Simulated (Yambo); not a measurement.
BSE-type run in Yambo on CsCdBr3 (cubic perovskite, space group Pm-3m, No. 221), at zero momentum.

Quantum ESPRESSO step (PBEsol, PseudoDojo standard norm-conserving files, scalar-relativistic):
```
&CONTROL
  calculation = 'nscf'
  pseudo_dir = './pseudo'
  outdir = './out'
/
&SYSTEM
  ibrav = 0
  nat = 5
  ntyp = 3
  ecutwfc = 102.0
  ecutrho = 408.0
  occupations = 'fixed'
  force_symmorphic = .true.
  nbnd = 91
/
&ELECTRONS
  conv_thr = 5e-09
  diago_full_acc = .true.
  diago_thr_init = 1e-08
/
ATOMIC_SPECIES
Br 79.9040 Br.upf
Cd 112.4140 Cd.upf
Cs 132.9055 Cs.upf
CELL_PARAMETERS angstrom
  5.530070000000   0.000000000000   0.000000000000
  0.000000000000   5.530070000000   0.000000000000
  0.000000000000   0.000000000000   5.530070000000
ATOMIC_POSITIONS crystal
Br   0.000000000000   0.500000000000   0.500000000000
Br   0.500000000000   0.000000000000   0.500000000000
Br   0.500000000000   0.500000000000   0.000000000000
Cd   0.500000000000   0.500000000000   0.500000000000
Cs   0.000000000000   0.000000000000   0.000000000000
K_POINTS automatic
4 4 4 0 0 0
```

Yambo input:
```
rim_cut
optics
bse
bss
dipoles
em1s
RandQpts= 1000000
RandGvec= 1 Ry
FFTGvecs= 40 Ry
Chimod= "HARTREE"
BSKmod= "SEX"
BSEmod= "resonant"
BSSmod= "hs"
BSENGexx= 15 Ry
BSENGBlk= 3 Ry
% KfnQP_E
 1.57 | 1.0 | 1.0 |
%
% BSEQptR
 1 | 1 |
%
% BSEBands
 12 | 35 |
%
% BEnRange
 0.0 | 10.2 | eV
%
% BDmRange
 0.15 | 0.15 | eV
%
BEnSteps= 204
% BLongDir
 1.0 | 0.0 | 0.0 |
%
BSHayTrs= -0.02
BSSNEig= 24
WRbsWF
% BndsRnXs
 5 | 85 |
%
NGsBlkXs= 3 Ry
% LongDrXs
 1.0 | 1.0 | 1.0 |
%
```

From the report:

The dimension is k points × valence × conduction bands = 64 × 14 × 10 = 8960.
```
   [SLEPC] Approach                          : Krylov-Schur
   [SLEPC] Number of requested eigenvalues   :  24
   [SLEPC] Number of eigenvalues        [NEV]:  24
    [K] Dimension                                    :   8960
    [K] Bands                                        :   12   35
    [K] Exchange res                                 : yes
    [K] Correlation res                              : yes
    [K] W interaction is bare                        : no
    [K] RL vectors exchange                          :  1189
    [K] RL vectors correlation                       :  123
    [W] Matrix size                                  :  123
    [W] Bands                                        :    5   85
    [W] Coulomb Cutoff                               : none
    [W] Hxc Kernel                                   : HARTREE
```

Spin-orbit coupling is not included.

Geometry of the Materials Project entry, not relaxed at this level.
